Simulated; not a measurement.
A starting guess for SiO₂:

```xyz
6
Lattice="4.3316 0.0000 0.0000 0.0000 4.3316 0.0000 0.0000 0.0000 2.7896" Properties=species:S:1:pos:R:3 pbc="T T T"
Si     0.0000     0.0000     0.0000
Si     2.1658     2.1658     1.3948
O      1.3210     1.3210     0.0000
O      3.4867     0.8448     1.3948
O      0.8448     3.4867     1.3948
O      3.0106     3.0106     0.0000
```

Q: What pressure and largest force component does DFT-r²SCAN with PAW potentials find here?

A: -30.9 GPa and 0.53 eV/Å.

Q: Cell and atoms are relaxed under the start's symmetry. What changes?

A: The volume shrinks by 10.7 % and the energy changes by -103 meV/atom; space group P4_2/mnm. Structure at the end of this first relaxation, on a coarse k-mesh:
```xyz
6
Lattice="4.1852 0.0000 0.0000 0.0000 4.1852 0.0000 0.0000 0.0000 2.6688" Properties=species:S:1:pos:R:3 pbc="T T T"
Si     0.0000     0.0000     0.0000
Si     2.0926     2.0926     1.3344
O      1.2811     1.2811     0.0000
O      3.3737     0.8115     1.3344
O      0.8115     3.3737     1.3344
O      2.9041     2.9041     0.0000
```

This is a known high-pressure phase of the composition, computed here at zero pressure and temperature. The r²SCAN relaxation kept the symmetry of its start; its stability against distortions is not shown here.

Potentials: the later of the program's two PAW sets.
